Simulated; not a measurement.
CeB$_{2}$Ir$_{3}$:
```cif
data_B2CeIr3
_chemical_formula_sum 'Ir3 B2 Ce1'
_space_group_name_H-M_alt 'P 1'
_space_group_IT_number 1
_cell_length_a 5.56634
_cell_length_b 5.56634
_cell_length_c 3.03921
_cell_angle_alpha 90.000
_cell_angle_beta 90.000
_cell_angle_gamma 120.000
loop_
_space_group_symop_operation_xyz
  'x, y, z'
loop_
_atom_site_label
_atom_site_type_symbol
_atom_site_fract_x
_atom_site_fract_y
_atom_site_fract_z
_atom_site_occupancy
Ir1 Ir 0.50000 0.00000 0.50000 1
Ir2 Ir 0.50000 0.50000 0.50000 1
Ir3 Ir 0.00000 0.50000 0.50000 1
B1 B 0.33333 0.66667 0.00000 1
B2 B 0.66667 0.33333 0.00000 1
Ce1 Ce 0.00000 0.00000 0.00000 1
```
Starting moments (μB, in the order of the atoms Ir Ir Ir B B Ce): 0.0 0.0 0.0 0.0 0.0 1.0.

Relaxed with r²SCAN.

Which orbitals make up the states near the Fermi level in r²SCAN in a plane-wave PAW code?

Within 0.5 eV of the Fermi level: Ir 5d 38 %, Ce 4f 36 %, Ce 5d 10 %, B 2p 9 %. Projections are on Löwdin-orthogonalised atomic valence shells; empty p or d shells of many metals are not among them.

Tabulate the density of states.

States/eV per cell of 6 atoms, in 0.25 eV bins, energy from the Fermi level.

```csv
E (eV),total,Ir 5d,Ce 4f,B 2p
-7.85,0.89,0.37,0.00,0.24
-7.60,1.35,0.56,0.00,0.43
-7.35,1.90,0.80,0.01,0.64
-7.10,2.62,1.20,0.01,0.89
-6.85,3.10,1.47,0.01,1.09
-6.60,2.57,1.45,0.01,0.72
-6.35,3.67,2.25,0.01,0.93
-6.10,5.37,3.37,0.01,1.34
-5.85,5.10,3.46,0.02,1.16
-5.60,4.89,3.44,0.03,1.04
-5.35,5.73,3.96,0.02,1.04
-5.10,5.25,3.73,0.01,0.84
-4.85,3.36,2.10,0.01,0.76
-4.60,5.99,4.25,0.04,0.84
-4.35,5.04,3.61,0.04,0.63
-4.10,5.29,3.79,0.03,0.69
-3.85,4.77,3.33,0.03,0.70
-3.60,2.98,2.12,0.02,0.43
-3.35,5.01,3.82,0.07,0.28
-3.10,4.24,3.28,0.05,0.21
-2.85,6.72,5.43,0.09,0.32
-2.60,7.43,6.05,0.15,0.36
-2.35,7.37,5.95,0.18,0.38
-2.10,6.70,5.45,0.17,0.43
-1.85,5.39,4.43,0.14,0.42
-1.60,3.08,2.45,0.11,0.29
-1.35,2.92,2.09,0.14,0.33
-1.10,1.86,0.93,0.13,0.32
-0.85,1.28,0.48,0.13,0.25
-0.60,2.83,0.80,0.70,0.27
-0.35,3.50,0.94,1.46,0.23
-0.10,2.22,0.95,0.70,0.22
0.15,2.16,1.29,0.37,0.23
0.40,2.78,0.92,1.33,0.25
0.65,11.97,1.16,10.08,0.27
0.90,8.38,1.60,5.40,0.37
1.15,15.37,1.62,12.23,0.41
1.40,11.49,1.70,8.13,0.62
1.65,7.15,1.63,3.84,0.78
1.90,10.73,2.35,5.83,1.22
2.15,5.25,1.65,1.20,1.04
2.40,2.88,0.67,0.56,0.55
2.65,2.93,0.49,0.87,0.40
2.90,2.37,0.40,0.38,0.36
3.15,2.07,0.33,0.21,0.40
3.40,1.42,0.22,0.16,0.28
3.65,0.95,0.13,0.08,0.23
```

Space group P6/mmm. The workflow started from an entry of the Crystallography Open Database (COD). Its standing as an ambient phase is unchecked. Symmetry was held in the r²SCAN relaxation; its stability against distortions is not shown here. Spin order of the final state: ferromagnetic, the only order run, not a proven ground state. Caveat: open 4f shells can settle in a state that is not the lowest. Other orbital occupations within this spin state were not tried. No Hubbard U is applied. Spin–orbit coupling is left out wherever it is not named.

Potentials: the later of the program's two PAW sets.
